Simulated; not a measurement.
HfSiO₄ (zircon type, space group I4_1/amd)

```yaml
crystal:
  lattice:
    - [-3.32272, 3.32272, 3.00709]
    - [3.32272, -3.32272, 3.00709]
    - [3.32272, 3.32272, -3.00709]
  atoms:
    - { symbol: O, position: [0.13473, 0.31893, 0.81580] }
    - { symbol: O, position: [0.61527, 0.93107, 0.68420] }
    - { symbol: O, position: [0.24687, 0.93107, 0.31580] }
    - { symbol: O, position: [0.50313, 0.31893, 0.18420] }
    - { symbol: O, position: [0.68107, 0.86527, 0.18420] }
    - { symbol: O, position: [0.06893, 0.75313, 0.68420] }
    - { symbol: O, position: [0.06893, 0.38473, 0.31580] }
    - { symbol: O, position: [0.68107, 0.49687, 0.81580] }
    - { symbol: Si, position: [0.50000, 0.50000, 0.00000] }
    - { symbol: Si, position: [0.25000, 0.75000, 0.50000] }
    - { symbol: Hf, position: [0.75000, 0.25000, 0.50000] }
    - { symbol: Hf, position: [0.00000, 0.00000, 0.00000] }
```

A phonon eigenvector at Γ is frozen into this cell: atom i moves by Q times the vector below, so Q is the largest atomic displacement, in Å. The cell is held.

```json
[
 {"atom": "O1", "x": "0.000", "y": "-0.670", "z": "-0.409"},
 {"atom": "O2", "x": "0.000", "y": "-0.670", "z": "-0.409"},
 {"atom": "O3", "x": "0.000", "y": "0.670", "z": "-0.409"},
 {"atom": "O4", "x": "0.000", "y": "0.670", "z": "-0.409"},
 {"atom": "O5", "x": "-0.670", "y": "0.000", "z": "-0.409"},
 {"atom": "O6", "x": "0.670", "y": "0.000", "z": "-0.409"},
 {"atom": "O7", "x": "-0.670", "y": "0.000", "z": "-0.409"},
 {"atom": "O8", "x": "0.670", "y": "0.000", "z": "-0.409"},
 {"atom": "Si9", "x": "0.000", "y": "0.000", "z": "1.000"},
 {"atom": "Si10", "x": "0.000", "y": "0.000", "z": "1.000"},
 {"atom": "Hf11", "x": "0.000", "y": "0.000", "z": "-0.011"},
 {"atom": "Hf12", "x": "0.000", "y": "0.000", "z": "-0.011"}
]
```

Level of theory: PBE (plane waves to 420 eV, PAW, scalar-relativistic). k mesh 6×6×6 (Γ-centred), Fermi-Dirac smearing 0.05 eV. HfSiO4 is run without spin polarisation. HfSiO4 was relaxed with its symmetry unable to fall. Relaxed HfSiO4 has the space group of a phase filed in the COD or a table of measured cells, and wasn't matched to it further. Spin-orbit coupling is left out, though Hf is heavy.

At one point of the scan the forces (eV/Å) are:

```
atom      Fx      Fy      Fz
----  ------  ------  ------
O1     0.000   2.173   1.271
O2     0.000   4.090   2.545
O3     0.000  -4.090   2.545
O4     0.000  -2.173   1.271
O5     4.090   0.000   2.545
O6    -2.173   0.000   1.271
O7     2.173   0.000   1.271
O8    -4.090   0.000   2.545
Si9    0.000   0.000  -8.140
Si10   0.000   0.000  -8.140
Hf11   0.000   0.000   0.507
Hf12   0.000   0.000   0.507
```

Problem. Which point is it?
A. Q = 0.067 Å
B. Q = 0.050 Å
C. Q = 0.033 Å
D. Q = 0.083 Å

Solution. D, Q = 0.083 Å

(For displaced atoms, the force is minus the slope of the energy, and its curvature is a force constant, which sets phonon frequencies.)
